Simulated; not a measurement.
input.yaml:

```yaml
crystal:
  lattice:
    - [-1.7016969056, 1.7016969056, 4.9356280096]
    - [1.7016969056, -1.7016969056, 4.9356280096]
    - [1.7016969056, 1.7016969056, -4.9356280096]
  atoms:
    - { symbol: Pa, position: [0.0, 0.0, 0.0], spin: 1.01 }
    - { symbol: Cu, position: [0.3037228063, 0.3037228063, 0.0] }
    - { symbol: Cu, position: [0.6962771937, 0.6962771937, 0.0] }
basis:
  ecutwfc: 420
  ecutrho_ratio: 4
kpoints:
  mp_grid: { grid: [12, 12, 12] }
hamiltonian:
  xc: pbe
  hubbard:
    sites:
      - { species: Pa, l: f, u_eff: 3.0, starting_ns: start.occupation_matrices }
    ns_hold: { iters: 6 }
scf:
  occupations: { method: gaussian, width: 0.05 }
  lower_state_search: "off"
output:
  forces: true
  stress: true
  eigenvalues: true
  populations: true
magnetization:
  spin_polarized: true
relax:
  f_tol: 0.01
  max_steps: 40
  cell: { stress_tol: 0.1, fix: [volume] }
```

The file start.occupation_matrices holds the open shells' occupation matrices from the run at the neighbouring geometry.

The structure was built from a prototype; whether the compound forms in it isn't claimed.

Question: What will the run give?

Answer: Energy lowered by 0.2 meV/atom, pressure -1.7 GPa, gap on the mesh zero (metallic), site spin moments Pa 0.93 μB (PBE+U, scalar-relativistic).

Output, machine lines left out:

```
Cu: projections on atomic orbitals take those of the free atom [Ne] 3s2 3p6 3d10 4s1, of charge +0.00 (hamiltonian.pseudopotentials.projection_atoms); the dataset's partial waves leave at most 2.0e-6 of an orbital's norm unspanned inside its sphere
hamiltonian.hubbard.sites[].starting_ns: atoms 0 take their starting occupation matrices from start.occupation_matrices, whose run converged
band count auto-derived: 35, from the close of a first SCF at 32 (N_el = 51.0; filled up to band 26; 32 by the electrons, moments and atoms)
Pseudopotentials: kind: paw
Pseudopotential: Pa, paw, valence charge 13, recommended cutoff 420 eV (normal), Pa.paw
Pseudopotential: Cu, paw, valence charge 19, recommended cutoff 420 eV (normal), Cu.paw
Crystal: 3 atoms, lattice volume = 57.170 Å³
Basis set: ecut = 420 eV, 1121 PW (Γ), FFT grids on a1+a3, a2+a3, a3, exchange–correlation on 48×48×80 points (8 copies of the dense FFT grid, shifted against one another)
Bands: 32, of which v1, the nominal top of the filled ones, is band 26 counted from 1 (25 counted from 0)
Symmetry: 16 space group operations
Space group: I4/mmm (ITA 139), of the structure as read, at distance tolerance 3.9e-5 Å
Magnetic group: BNS 139.531 (UNI 1191), of the structure as read, at distance tolerance 3.9e-5 Å
k-points: 163 of 1728
Initial density: superposition of atomic densities (chi_scale 0.1, normalization cell)
Starting moments: Σ|m| = 1.01 μB on 1 of 3 sites
Initial wavefunctions: pseudopotential atomic-orbital guess
Functional: x = pbe(κ = 0.804, μ = 0.21951), c = pbe(β = 0.06672)
```

```
SCF iter   1: F=—  HF=-26900.391896 eV  |F-HF|=—  |Δ(HF+E_count)|=         —  Δρ=1.80e-1 (↑1.80e-1 ↓1.68e-1)  dr2=5.78e1  dr2_m=2.36e-1  M=1.099 μB ∫|m|=1.294 μB  β_m=1.00  ethr=3.10e-3  ⟨swp⟩=4.1  Hψ=33177  notcnv=0
SCF iter   2: F=—  HF=-26898.638095 eV  |F-HF|=—  |Δ(HF+E_count)|=    1.75e0  Δρ=7.46e-2 (↑7.46e-2 ↓6.42e-2)  dr2=6.14e0  dr2_m=2.15e-2  M=1.005 μB ∫|m|=1.037 μB  β_m=0.30  ethr=3.10e-3  ⟨swp⟩=3.1  Hψ=28686  notcnv=0  defer=506
SCF iter   3: F=—  HF=-26896.449735 eV  |F-HF|=—  |Δ(HF+E_count)|=    2.19e0  Δρ=1.57e-2 (↑1.57e-2 ↓1.50e-2)  dr2=5.58e-1  dr2_m=7.05e-3  M=1.080 μB ∫|m|=1.132 μB  β_m=1.00  ethr=3.10e-3  ⟨swp⟩=2.4  Hψ=23104  notcnv=0  defer=567
SCF iter   4: F=—  HF=-26896.311389 eV  |F-HF|=—  |Δ(HF+E_count)|=   1.38e-1  Δρ=2.09e-2 (↑2.09e-2 ↓2.02e-2)  dr2=8.15e-1  dr2_m=1.98e-3  M=1.101 μB ∫|m|=1.169 μB  β_m=1.00  ethr=1.09e-3  ⟨swp⟩=3.3  Hψ=22450  notcnv=0  defer=594
SCF iter   5: F=—  HF=-26896.197950 eV  |F-HF|=—  |Δ(HF+E_count)|=   1.13e-1  Δρ=8.05e-3 (↑8.05e-3 ↓7.15e-3)  dr2=6.99e-2  dr2_m=3.71e-4  M=1.097 μB ∫|m|=1.155 μB  β_m=1.00  ethr=1.09e-3  ⟨swp⟩=2.3  Hψ=15883  notcnv=0  defer=589
SCF iter   6: F=—  HF=-26896.221665 eV  |F-HF|=—  |Δ(HF+E_count)|=   2.37e-2  Δρ=3.65e-3 (↑3.65e-3 ↓3.43e-3)  dr2=1.59e-2  dr2_m=3.75e-5  M=1.097 μB ∫|m|=1.154 μB  β_m=0.30  ethr=1.37e-4  ⟨swp⟩=2.0  Hψ=14329  notcnv=0  defer=594
Mixer restart at iter 6: flushing history
spin-set hold released at iteration 6 (site moments contracting): the magnetisation degrees of freedom join the quasi-Newton model from the next iteration; the mixer history was flushed
SCF iter   7: F=—  HF=-26896.229934 eV  |F-HF|=—  |Δ(HF+E_count)|=   8.27e-3  Δρ=3.35e-3 (↑3.35e-3 ↓3.19e-3)  dr2=1.43e-2  dr2_m=3.07e-5  M=1.097 μB ∫|m|=1.154 μB  β_m=0.30  ethr=3.12e-5  ⟨swp⟩=1.5  Hψ=10372  notcnv=0  defer=594
Mixer restart at iter 7: flushing history
...
SCF 1, on 32 bands, converged in 14 iterations: F = -26896.234996 eV; the run's SCF on all bands comes behind
SCF 2 converged in 2 iterations: F = -26896.234996 eV  dr2 = 1.03e-8
SCF 3 converged in 9 iterations: F = -26896.235331 eV  dr2 = 2.59e-8
SCF 4 converged in 11 iterations: F = -26896.235496 eV  dr2 = 2.10e-9
...
SCF iter   5: F=—  HF=-26896.235492 eV  |F-HF|=—  |Δ(HF+E_count)|=  8.19e-10  Δρ=2.46e-7 (↑2.46e-7 ↓1.63e-7)  dr2=3.18e-11  dr2_m=3.16e-12  M=1.087 μB ∫|m|=1.146 μB  β_m=0.73  ethr=3.95e-12  ⟨swp⟩=2.0  Hψ=16555  notcnv=0
SCF iter   6: F=—  HF=-26896.235492 eV  |F-HF|=—  |Δ(HF+E_count)|=  3.64e-11  Δρ=1.14e-7 (↑6.62e-8 ↓1.14e-7)  dr2=9.63e-12  dr2_m=5.09e-13  M=1.087 μB ∫|m|=1.146 μB  β_m=0.71  ethr=1.00e-12  ⟨swp⟩=1.1  Hψ=11765  notcnv=0
SCF iter   7: F=-26896.235492 eV  HF=-26896.235492 eV  |F-HF|=0.00e0  |Δ(HF+E_count)|=  7.28e-12  Δρ=2.86e-8 (↑2.86e-8 ↓2.01e-8)  dr2=6.69e-13  dr2_m=1.69e-13  M=1.087 μB ∫|m|=1.146 μB  ethr=1.00e-12  ⟨swp⟩=2.1  Hψ=30222  notcnv=0
SCF 5 converged in 7 iterations: F = -26896.235492 eV  dr2 = 6.69e-13
```

```
SCF converged after 7 iterations
Magnetization: 1.0873 μB (26.0436 up, 24.9564 down)
Absolute magnetization: 1.1326 μB (∫|ρ↑−ρ↓|, with the PAW one-centre terms)
Per-site moments (μB) at R_I (Å): [(0.92645, 1.23164), (0.00040, 1.08882), (0.00040, 1.08882)]
Free energy (F): -26896.235492 eV
E sigma→0 (E₀):  -26896.234512 eV
Entropy (-TS):   -0.001960 eV (-0.653 meV/atom)
Fermi energy:    15.770601 eV
--- Per-component energies (eV) ---
  E_band       = -767.592660
  E_kinetic    = 844.061437
  E_local      = -10564.367666  (includes V_loc(G=0)·N_el)
  E_nonlocal   = 966.578254
  E_hartree    = 4697.214979
  E_xc         = -412.120612
  E_vxc        = -406.497682  (∫ρ·V_xc dr)
  E_hubbard    = 0.684998  (on-site DFT+U / exact-exchange correction)
  E_vhub       = -0.745842  (the Hubbard potential's part of the band-sum identity)
  E_paw        = -15784.012363  (= ΣΔE_a)
  E_vpaw       = -1001.051587  (= ΣTr[D̂ρ^β])
  E_aug_tail   = 0.000528  (compensation charges beyond the density's cutoff)
  E_ewald      = -6644.273087
  E_smearing   = -0.001960  (= −TS)
  E_U(N_0), held occupations = 0.68500 eV
--- Specified on-site occupations, and those of the state reported ---
  electrons in the specified blocks: 1.4229 specified, 1.4106 found
  site 0 (l=f) ↑: largest change of an orbital's occupation 0.0030; electrons 1.2042 specified, 1.1988 found; spectral distance 0.0048
  site 0 (l=f) ↓: largest change of an orbital's occupation 0.0018; electrons 0.2187 specified, 0.2118 found; spectral distance 0.0029
--- Forces (eV/Å), atoms counted from 1 ---
  atom   1  Pa     0.00000000     0.00000000     0.00000000
  atom   2  Cu     0.00000000     0.00000000    -0.00490889
  atom   3  Cu     0.00000000     0.00000000     0.00490889
--- Stress (GPa, compression-positive) ---
       -1.660820       0.000000       0.000000
        0.000000      -1.660820       0.000000
        0.000000       0.000000      -1.673487
  P = ⅓ Tr σ = -1.6650 GPa (-16.650 kbar)
--- Band table (eV; the first three rows and the last of 326) ---
  k-point 0 ↑: bands = ["-97.0909", "-97.0830", "-54.5337", "-54.5267", "-54.4300", "-54.4300", "-54.4020", "-54.4020", "-26.9593", "-3.5620", "-2.6342", "-2.6342", "8.2986", "11.8609", "12.0107", "12.3752", "12.4029", "12.7582", "12.7582", "12.8594", "12.8594", "12.8886", "13.4374", "13.9107", "14.7066", "14.8316", "15.9552", "17.1958", "17.4454", "17.4454", "17.7097", "17.7097", "17.8367", "17.8367", "18.2531"]
  k-point 1 ↑: bands = ["-97.0906", "-97.0835", "-54.5335", "-54.5271", "-54.4302", "-54.4278", "-54.4040", "-54.4018", "-26.9460", "-3.5366", "-2.7541", "-2.7350", "8.5568", "11.8869", "12.0876", "12.3711", "12.3998", "12.6920", "12.7506", "12.7518", "12.9246", "13.0692", "13.4640", "14.0605", "14.5550", "15.0341", "15.5750", "16.8546", "17.3483", "17.5007", "17.7055", "17.7862", "17.8076", "17.8495", "18.9774"]
  k-point 2 ↑: bands = ["-97.0898", "-97.0847", "-54.5330", "-54.5280", "-54.4309", "-54.4222", "-54.4097", "-54.4015", "-26.9099", "-3.4671", "-3.0510", "-2.9982", "9.2474", "11.9686", "12.1017", "12.2875", "12.5193", "12.5957", "12.6916", "12.7331", "12.9692", "13.2340", "13.4662", "14.0991", "14.6297", "15.4342", "15.6523", "16.1211", "16.9697", "17.6203", "17.6740", "17.7753", "17.8822", "17.9770", "19.8113"]
  k-point 162 ↓: bands = ["-97.1033", "-97.0978", "-54.5483", "-54.5424", "-54.4399", "-54.4399", "-54.4125", "-54.4125", "-26.4364", "-3.2348", "-2.1781", "-2.1781", "10.3350", "11.0907", "11.6346", "11.7388", "12.3776", "12.6995", "12.6995", "12.7220", "12.7220", "13.1765", "13.2141", "13.5557", "14.8971", "17.0863", "17.4042", "17.4114", "17.7678", "17.7678", "17.8999", "17.8999", "18.8646", "20.1372", "20.1372"]
--- Relaxed structure (3 steps of the walk, 3 accepted, 1 SCFs on fresh bases) ---
  F+E_penalty+E_count = -26896.23549197 eV   max|allowed force component| = 4.909e-3 eV/Å   (the final SCF, on the basis selected at the relaxed cell)
  cell:  # Å, volume = 57.1698 Å³
    - [-1.70710, 1.70710, 4.90441]
    - [1.70710, -1.70710, 4.90441]
    - [1.70710, 1.70710, -4.90441]
  atoms:
    - { symbol: Pa, position: [0.00000, 0.00000, 0.00000] }
    - { symbol: Cu, position: [0.30440, 0.30440, 0.00000] }
    - { symbol: Cu, position: [0.69560, 0.69560, 0.00000] }
--- Löwdin populations: 3 sites ---
  site symbol       q [e]    m [muB]
     0     Pa     13.7397     1.1047
     1     Cu     18.5212    -0.0126
     2     Cu     18.5212    -0.0126
```

Total energies depend on the potentials used, so only differences within one code and one set of settings carry meaning.

Open d and f shells can converge to several self-consistent states; this is the one that the run reached. No spin–orbit coupling, a notable omission for heavy elements. Site moments are of spin, integrated over atomic spheres. Outside insulating oxides and halides a U of this size tends to overlocalise the f electrons and swell the cell by several per cent or more; the magnetism that it makes in a metal isn't a prediction either. Only parallel moments were tried, so the real magnetic order may be another.

Timing: of two timed runs behind this (inputs of 3 atoms), the shorter took 46 s of wall time and the longer 69 s, on 2 threads (processor not recorded). Of these: PBE+U fixed-volume relaxation, 69 s. The program was a development build.
